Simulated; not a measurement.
An input:

Input:
```yaml
crystal:
  lattice:
    - [7.168121333, 0.0, 0.0]
    - [0.0, 7.1780502801, 0.0]
    - [0.0, 0.0, 7.2012569344]
  atoms:
    - { symbol: H, position: [0.3665246042, 0.7218738487, 0.645070471] }
    - { symbol: H, position: [0.1334753958, 0.2781261513, 0.145070471] }
    - { symbol: H, position: [0.8665246042, 0.7781261513, 0.354929529] }
    - { symbol: H, position: [0.6334753958, 0.2218738487, 0.854929529] }
    - { symbol: H, position: [0.6436227329, 0.1475102324, 0.7807847853] }
    - { symbol: H, position: [0.8563772671, 0.8524897676, 0.2807847853] }
    - { symbol: H, position: [0.1436227329, 0.3524897676, 0.2192152147] }
    - { symbol: H, position: [0.3563772671, 0.6475102324, 0.7192152147] }
kpoints:
  mp_grid: { grid: [4, 4, 4] }
  band_path:
    path:
      - [[0.0, 0.0, 0.0], [0.5, 0.0, 0.0], [0.5, 0.5, 0.0], [0.0, 0.5, 0.0], [0.0, 0.0, 0.0], [0.0, 0.0, 0.5], [0.5, 0.0, 0.5], [0.5, 0.5, 0.5], [0.0, 0.5, 0.5], [0.0, 0.0, 0.5]]  # Γ-X-S-Y-Γ-Z-U-R-T-Z
      - [[0.5, 0.0, 0.0], [0.5, 0.0, 0.5]]  # X-U
      - [[0.0, 0.5, 0.0], [0.0, 0.5, 0.5]]  # Y-T
      - [[0.5, 0.5, 0.0], [0.5, 0.5, 0.5]]  # S-R
      - [VBM, CBM]
    npoints: 9
basis: { xc_grid: 2 }
hamiltonian:
  xc: pbesol
  pseudopotentials: { kind: paw }
scf:
  n_extra_bands: 16
  convergence: { dr2_threshold: 0.0000000001 }
  occupations: { method: fixed }
checkpoint: { write: static.run }
output:
  forces: true
  stress: true
  eigenvalues: true
  cutoff_correction: 700 eV
  dos:
    e_range: [-15.0, 12.0]
    de: 0.05
    nscf_kmesh: { grid: [6, 6, 6] }
    projected: { site_lists: { cell: [H] } }
```

How many symmetry operations and irreducible k-points will the run report?

4 operations, 27 of 64 k-points.

With a cutoff of 420 eV, how many plane waves at Γ?

7141.

It took about 2.4 core-minutes (a rough figure) on shared server cores.

Space group P2_12_12_1. The first step of the workflow began from a Materials Project structure, measured or hypothetical; the Crystallography Open Database copy checked does not list it. It is not the usual solid phase (space group No. 194). The cell was relaxed with PBEsol under the symmetry of its start; its stability against distortions is not shown here. The substance is a gas or liquid at ambient conditions. A crystal of weakly bound units computed without a dispersion correction: the cell and the soft elastic constants depend strongly on that.

Potentials: the later of the program's two PAW sets.

The program is a plane-wave DFT code.
